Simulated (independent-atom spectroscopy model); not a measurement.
**X-ray reflectivity of Al / In / Ni / SnO₂ / Si**

Simulated: specular X-ray reflectivity by Parratt recursion with Névot-Croce roughness and Henke factors; no beam divergence or background; θ is the grazing angle of incidence, not 2θ. Photon energy 8047.8 eV; layers from the top.

```tsv
layer	density (g/cm³)	thickness (nm)	roughness of its top (nm)
Al	2.6	6.52	0.83
In	6.3	3.71	0.4
Ni	8.78	24.4	0.91
SnO₂	6.72	42	0.16
Si	2.33	substrate	0.24
```

```tsv
θ (°)	log₁₀ R
0.06	-0.01
0.07	-0.01
0.08	-0.01
0.09	-0.01
0.1	-0.01
0.11	-0.01
0.12	-0.01
0.13	-0.01
0.14	-0.01
0.15	-0.02
0.16	-0.02
0.17	-0.02
0.18	-0.02
0.19	-0.02
0.2	-0.03
0.21	-0.03
0.22	-0.03
0.23	-0.04
0.24	-0.04
0.25	-0.04
0.26	-0.05
0.27	-0.05
0.28	-0.06
0.29	-0.07
0.3	-0.08
0.31	-0.09
0.32	-0.11
0.33	-0.12
0.34	-0.14
0.35	-0.17
0.36	-0.20
0.37	-0.23
0.38	-0.28
0.39	-0.36
0.4	-0.48
0.41	-0.72
0.42	-1.33
0.43	-2.06
0.44	-1.73
0.45	-1.69
0.46	-1.44
0.47	-1.29
0.48	-1.38
0.49	-1.76
0.5	-2.40
0.51	-2.32
0.52	-2.38
0.53	-3.20
0.54	-2.46
0.55	-1.92
```

The reflectivity stays below one half from 0.39° on. Away from its ends the grid shows 3 minima deeper than 0.02 in log₁₀ R, and log₁₀ R is -1.9 at 0.55°.
